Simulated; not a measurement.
## Two states of CoP

```
Co P
1.0
     5.01714    2.50857    2.50857
     2.50857    5.01714    2.50857
     2.50857    2.50857    5.01714
Co P
2 2
Direct
  0.00000 0.00000 0.00000
  0.50000 0.50000 0.50000
  0.25000 0.25000 0.25000
  0.75000 0.75000 0.75000
```

Level: r2SCAN, with U_eff = 2.43 eV on Co d (all-electron-ortho-atomic projectors); 500 eV; 6×6×6 Γ-centred mesh; fermi-dirac occupations (width 0.1 eV); the program, fixed geometry.

State A: Co1 up, Co2 down (collinear spin). State B: Co1 up, Co2 up (collinear spin).

Problem. Which state is lower, and how do they differ?

Solution. State B is lower by 34.6 meV an atom at zero smearing; in free energy at this smearing B lies -29.8 meV an atom from A.

```
state  free energy (meV/atom)  largest moment in a small sphere (μB)  net moment (μB/cell)  gap on mesh (eV)  pressure (GPa)  largest force (eV/Å)
    A                    29.8                                   2.15                  0.00             metal            -6.6                  0.00
    B                     0.0                                   2.27                  4.09             metal            -6.6                  0.00
```

Origin: a known structure type with other elements, at an estimated volume, so it need not be a known compound. Caveats: the k mesh is coarse if the cell is a metal.

Time and hardware: of two timed runs behind this (inputs of 4 atoms), the shorter took 85 s of wall time and the longer 8.2 min, on one thread (processor not recorded). Launch command: `dft run input.yaml --threads 1 --pin off --max-ram 2560MiB --backend cpu --events-out ev --progress --plain --runs-dir out`. The program was a development build.
